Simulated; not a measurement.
FeAs$_{2}$:
Space group Pnnm (No. 58); a = 5.250 Å, b = 5.966 Å, c = 2.873 Å, α = β = γ = 90.00°

```json
[
 {"atom": "Fe", "site": "2a", "symmetry": "..2/m", "x": "0.0000", "y": "0.0000", "z": "0.0000"},
 {"atom": "As", "site": "4g", "symmetry": "..m", "x": "0.1787", "y": "0.3631", "z": "0.0000"}
]
```

Relaxed at zero pressure with r²SCAN (plane waves, PAW).

Task: The volume is lowered by 6 % and shape and atoms relax at that volume. What pressure results, and how do the axes share the change?

Result: 10.6 GPa; a -1.5 %, b -1.9 %, c -2.6 %; the energy rises by 28 meV/atom.

Task: The gap sampled on the k-mesh is 0.53 eV before. And after?

Result: 0.58 eV.

Task: Give the new structure.

Result: 
Space group Pnnm (No. 58); a = 5.169 Å, b = 5.851 Å, c = 2.797 Å, α = 90.00°, β = 90.00°, γ = 90.00°

| atom | site | symmetry | x | y | z |
|---|---|---|---|---|---|
| Fe | 2a | ..2/m | 0.0000 | 0.0000 | 0.0000 |
| As | 4g | ..m | 0.1776 | 0.3622 | 0.0000 |

The phase is kept; no other phase was compared at this pressure.

The first step of the workflow began from a Materials Project structure, measured or hypothetical; the Crystallography Open Database files this formula in space group No. 58, but the cells were not matched. Whether it is the stable phase at ambient conditions was not checked. Symmetry was held in the r²SCAN relaxation; whether a distortion lowers the energy is not shown. The run is not spin-polarised. Spin–orbit coupling is left out wherever it is not named.

Potentials: the later of the program's two PAW sets.
